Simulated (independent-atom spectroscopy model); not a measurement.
# X-ray reflectivity of Ni / GaAs

Simulated: specular X-ray reflectivity by Parratt recursion with Névot-Croce roughness and Henke factors; no beam divergence or background; θ is the grazing angle of incidence, not 2θ. Photon energy 10000 eV; layers from the top.

| layer | density (g/cm³) | thickness (nm) | roughness of its top (nm) |
| --- | --- | --- | --- |
| Ni | 8.78 | 16.8 | 0.49 |
| GaAs | 5.32 | substrate | 0.28 |

(θ (°), log₁₀ R): (0.100, -0.03), (0.150, -0.05), (0.200, -0.07), (0.250, -0.11), (0.300, -0.19), (0.350, -0.50), (0.400, -1.38), (0.450, -1.23), (0.500, -1.67), (0.550, -2.32), (0.600, -1.96), (0.650, -2.10), (0.700, -2.81), (0.750, -2.81), (0.800, -2.52), (0.850, -2.76), (0.900, -3.57), (0.950, -3.29), (1.000, -3.01), (1.050, -3.27), (1.100, -4.17), (1.150, -3.77), (1.200, -3.45), (1.250, -3.68), (1.300, -4.64), (1.350, -4.27), (1.400, -3.86), (1.450, -4.04), (1.500, -4.97), (1.550, -4.81), (1.600, -4.26), (1.650, -4.37), (1.700, -5.17), (1.750, -5.42), (1.800, -4.66), (1.850, -4.68), (1.900, -5.32), (1.950, -6.11), (2.000, -5.07), (2.050, -5.00), (2.100, -5.48), (2.150, -6.61), (2.200, -5.48), (2.250, -5.32), (2.300, -5.66), (2.350, -6.59), (2.400, -5.89), (2.450, -5.65), (2.500, -5.87), (2.550, -6.54), (2.600, -6.27), (2.650, -5.98), (2.700, -6.11), (2.750, -6.58), (2.800, -6.59), (2.850, -6.31), (2.900, -6.36), (2.950, -6.70), (3.000, -6.85), (3.050, -6.63)

The reflectivity stays below one half from 0.35° on. Away from its ends the grid shows 14 minima deeper than 0.02 in log₁₀ R, and log₁₀ R is -6.6 at 3.05°.
